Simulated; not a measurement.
Consider the following.

NbB:
```
CELL_PARAMETERS angstrom
      2.85452     0.00000     0.00000
      0.00000     2.85452     0.00000
      0.00000     0.00000     2.85452
ATOMIC_POSITIONS crystal
  Nb 0.00000 0.00000 0.00000
  B  0.50000 0.50000 0.50000
```

This is the PBEsol-relaxed structure.

Task: All from the unnamed program at the PBEsol level (PAW), unless another level is named. Predict the electronic character.

Result: metallic (no gap).

Task: Next, the formation energy from the elements (no fitted shifts)?

Result: 0.14 eV/atom.

Task: Predict the gap with spin–orbit coupling.

Result: none (metallic).

Space group Pm-3m (CsCl type). The cell is a constructed one: a structure type filled with these elements; neither database checked (COD, Materials Project) lists it. COD files the formula under space group No. 63. Whether it is the stable phase at ambient conditions was not checked. The PBEsol relaxation kept the symmetry of its start. At this level the phase is mechanically unstable. No spin polarisation was allowed. The references are the lowest solids computed at this level, not always the standard phases. Spin–orbit coupling is left out wherever it is not named.

Potentials: the earlier of the program's two PAW sets. The files were generated under PBE; for other functionals the program regenerates the frozen cores, and for LDA and PBEsol the local potential too.
